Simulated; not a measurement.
TiO2:
```
CELL_PARAMETERS angstrom
      4.85537     0.00000     0.00000
      0.00000     4.90503     0.00000
     -0.91115     0.00000     5.02277
ATOMIC_POSITIONS crystal
  Ti 0.27563 0.44176 0.71750
  Ti 0.72437 0.55824 0.28250
  Ti 0.72437 0.94176 0.78250
  Ti 0.27563 0.05824 0.21750
  O  0.45007 0.74135 0.95569
  O  0.54993 0.25865 0.04431
  O  0.54993 0.24135 0.54431
  O  0.45007 0.75865 0.45569
  O  0.06068 0.31859 0.35675
  O  0.93932 0.68141 0.64325
  O  0.93932 0.81859 0.14325
  O  0.06068 0.18141 0.85675
```

Relaxed with PBE. Special points in fractions of this cell's reciprocal vectors: Γ (0.000, 0.000, 0.000); Z (0.000, 0.500, 0.000); D (0.000, 0.500, 0.500); B (0.000, 0.000, 0.500); A (-0.500, 0.000, 0.500); E (-0.500, 0.500, 0.500); C2 (-0.500, 0.500, 0.000); Y2 (-0.500, 0.000, 0.000).

**Question.** List the band energies nearest the valence-band maximum at these points for PBE (plane waves, PAW).

**Answer.** In eV from the valence-band maximum; about four levels below and three above (degenerate sets whole), none deeper than 8.9 eV; points with the same levels are listed once.

```json
[
 {"k": "Γ", "below": "-0.78 -0.61 -0.13 0.00", "above": "2.40 2.61 2.86"},
 {"k": "Z", "below": "-0.95 -0.95 -0.33 -0.33", "above": "2.82 2.82 3.17 3.17"},
 {"k": "D", "below": "-1.05 -1.05 -0.89 -0.89", "above": "2.69 2.69 2.82 2.82"},
 {"k": "B", "below": "-1.04 -1.04 -0.43 -0.43", "above": "2.61 2.61 2.91 2.91"},
 {"k": "A", "below": "-1.02 -1.02 -0.67 -0.67", "above": "2.39 2.39 3.25 3.25"},
 {"k": "E", "below": "-1.16 -1.16 -0.92 -0.92", "above": "2.58 2.58 2.88 2.88"},
 {"k": "C2", "below": "-0.94 -0.94 -0.78 -0.78", "above": "2.67 2.67 2.98 2.98"},
 {"k": "Y2", "below": "-0.78 -0.76 -0.56 -0.14", "above": "2.37 2.80 2.83"}
]
```

Space group P2_1/c. The workflow started from a Materials Project entry (that database holds measured and hypothetical structures alike); the Crystallography Open Database files this formula in space group No. 14, but the cells were not matched. It is not the phase usual at ambient conditions (space group No. 61, 136, 141). The cell was relaxed with PBE under the symmetry of its start; its stability against distortions is not shown here. The run is not spin-polarised.

Potentials: the later of the program's two PAW sets.
